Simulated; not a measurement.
## Does relaxation matter for the field gradients of Li4HgGe2S7?

Start: a measured structure from the Crystallography Open Database (COD), taken as it stands.

```cif
data_Li4HgGe2S7
_symmetry_space_group_name_H-M 'Cc'
_symmetry_Int_Tables_number 9
_cell_length_a 16.8760
_cell_length_b 6.7764
_cell_length_c 10.1613
_cell_angle_alpha 90.000
_cell_angle_beta 93.360
_cell_angle_gamma 90.000
loop_
_atom_site_label
_atom_site_type_symbol
_atom_site_symmetry_multiplicity
_atom_site_Wyckoff_symbol
_atom_site_fract_x
_atom_site_fract_y
_atom_site_fract_z
Li1 Li 4 a 0.3428 0.8060 0.5149
Li3 Li 4 a 0.1975 0.1650 0.2944
Li5 Li 4 a 0.5545 0.6790 0.5945
Li7 Li 4 a 0.4081 0.6530 0.8740
Ge9 Ge 4 a 0.7688 0.8368 0.6718
Ge11 Ge 4 a 0.4789 0.1767 0.7379
Hg Hg 4 a 0.6232 0.1320 0.4475
S15 S 4 a 0.3724 0.1696 0.5878
S17 S 4 a 0.8008 0.1429 0.7049
S19 S 4 a 0.4527 0.3316 0.9161
S21 S 4 a 0.2346 0.1686 0.8452
S23 S 4 a 0.5776 0.3260 0.6461
S25 S 4 a 0.5070 0.8623 0.7768
S27 S 4 a 0.6743 0.7949 0.5135
```

One atom of each set is listed; the run and its k-mesh use a cell of 28 atoms with edges of 9.09, 9.09, 10.16 Å.

Method: Kohn–Sham DFT, PBE, plane waves and PAW, scalar-relativistic, 420 eV cutoff, Γ-centred 5×5×3 k-points, Fermi–Dirac smearing 0.02 eV.

The largest force at the start is 0.44 eV/Å. Relaxing the ions at fixed cell moves them by 0.070 Å at most (atom 3, Li) and 0.045 Å rms.

| site | moved (Å) | first shell before | first shell after | V_zz before (10²¹ V/m²) | η before |
| --- | --- | --- | --- | --- | --- |
| Li3 | 0.070 | 4 S at 2.39–2.45 Å | 4 S at 2.37–2.43 Å | 0.069 | 0.68 |
| Ge9 | 0.018 | 4 S at 2.16–2.29 Å | 4 S at 2.19–2.31 Å | 6.56 | 0.78 |
| Ge11 | 0.010 | 4 S at 2.16–2.29 Å | 4 S at 2.18–2.32 Å | 5.71 | 0.66 |
| Hg | 0.032 | 4 S at 2.52–2.58 Å | 4 S at 2.55–2.60 Å | -6.66 | 0.89 |
| S15 | 0.052 | 2 Ge at 2.29 Å, 2 Li at 2.58–2.61 Å | 2 Ge at 2.31–2.32 Å, 2 Li at 2.51–2.54 Å | -14.67 | 0.74 |
| S17 | 0.023 | 1 Ge at 2.16 Å, 3 Li at 2.37–2.42 Å | 1 Ge at 2.19 Å, 3 Li at 2.37–2.39 Å | 17.34 | 0.02 |
| S19 | 0.029 | 1 Ge at 2.16 Å, 3 Li at 2.34–2.42 Å | 1 Ge at 2.18 Å, 3 Li at 2.36–2.39 Å | 16.75 | 0.05 |
| S21 | 0.056 | 1 Ge at 2.20 Å, 2 Li at 2.39–2.44 Å, 1 Hg at 2.58 Å | 1 Ge at 2.23 Å, 2 Li at 2.40–2.43 Å, 1 Hg at 2.60 Å | 13.82 | 0.89 |
| S25 | 0.030 | 1 Ge at 2.21 Å, 2 Li at 2.41–2.44 Å, 1 Hg at 2.54 Å | 1 Ge at 2.23 Å, 2 Li at 2.41–2.42 Å, 1 Hg at 2.56 Å | -13.24 | 1.00 |
| S27 | 0.026 | 1 Ge at 2.22 Å, 2 Li at 2.36–2.45 Å, 1 Hg at 2.52 Å | 1 Ge at 2.24 Å, 2 Li at 2.38–2.40 Å, 1 Hg at 2.55 Å | 13.56 | 0.95 |

Question: How do the gradients change?

Answer: 

```tsv
site	V_zz after	η after	change of V_zz
Li3	0.061	0.62	-0.01
Ge9	6.38	0.79	-0.18
Ge11	5.96	0.59	+0.25
Hg	-5.50	0.91	+1.16
S15	-15.04	0.66	-0.37
S17	18.04	0.02	+0.70
S19	17.49	0.05	+0.74
S21	14.27	0.92	+0.45
S25	13.53	1.00	–
S27	13.74	0.96	+0.18
```

The largest change of V_zz along a kept axis is on Hg, from -6.66 to -5.50. In per cent, |V_zz| changes by -3 to +4 on Ge, -17 on Hg, +1 to +4 on S (all sites that start above 0.5, bar those whose gradient vanishes or changes sign or whose main axis turns by over 40°). On S25 the largest principal value lies along another axis in the second run, so the two V_zz can't be compared directly. The table leaves out 4 of the 14 sites, with |V_zz| up to 13.90; their tensors move by 0.61 at most along any direction. The statements above cover all sites.

Spin–orbit coupling is left out, which by the program's warning shifts gradients at and beside heavy atoms such as Hg by some per cent, and by up to a factor of two. With these PAW files V_zz is typically within 2 to 3 % of all-electron values, but misses above 10 % occur on Li.

Of two timed runs behind this (inputs of 28 atoms), the shorter took 5.5 min of wall time and the longer 16 min, on 2 threads of Arm Neoverse N1. Launch command: `dft run input.yaml --threads 2 --pin off --max-ram 5120MiB --backend cpu --events-out ev --progress --plain --runs-dir out`. The hosts were shared, and the program was a development build.
